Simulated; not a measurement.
Input:

KNbO3:
```yaml
crystal:
  lattice:
    - [4.02649, 0.00000, 0.00000]
    - [0.00000, 4.02649, 0.00000]
    - [0.00000, 0.00000, 4.02649]
  atoms:
    - { symbol: K, position: [0.00000, 0.00000, 0.00000] }
    - { symbol: Nb, position: [0.50000, 0.50000, 0.50000] }
    - { symbol: O, position: [0.00000, 0.50000, 0.50000] }
    - { symbol: O, position: [0.50000, 0.00000, 0.50000] }
    - { symbol: O, position: [0.50000, 0.50000, 0.00000] }
```

This is the PBE-relaxed structure.

All from DFT-PBE with PAW potentials, unless another level is named. Give the Bader charges.

K +0.82, Nb +2.75, O -1.19 e.

Give the electronic dielectric constant ε∞ (DFPT).

6.46.

Give the Born charges (a third of the trace).

K +1.14, Nb +9.67, O -3.60 e.

Space group Pm-3m (cubic perovskite). This is a known high-temperature phase of the composition, computed here at zero pressure and temperature. The PBE relaxation kept the symmetry of its start. At this level the phase is dynamically unstable (imaginary phonons). No spin polarisation was allowed. Scalar-relativistic: spin–orbit coupling is off unless named, which matters more the heavier the elements.

Potentials: the later of the program's two PAW sets.
